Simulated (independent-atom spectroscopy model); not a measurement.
Simulated ion backscattering from a thin film (Rutherford cross sections with L'Ecuyer screening, mean atomic weights, no energy loss or resonances); ideal resolution, and atoms about as light as the ion give no peak. Conditions: 2 MeV ⁴He ions, scattering angle 150°.

Q: Which composition gives this spectrum?

```
energy (keV)  relative intensity
        1550                43.6
        1756                66.8
        1803               100.0
```

In this model the signal per atom, relative to the largest, is 0.218 for the peak at 1550, 0.668 for the peak at 1756, 1.00 for the peak at 1803.

A. NdInNi₂
B. Nd₅In₁₁Ni₆
C. Nd₂InNi₂
D. NdIn₄Ni

A: A. Assignments: 1550 Ni, 1756 In, 1803 Nd. Intensity over signal per atom gives Ni 43.6/0.218 ≈ 200, In 66.8/0.668 ≈ 100, Nd 100.0/1.00 ≈ 100, in the ratio 2 : 1 : 1.
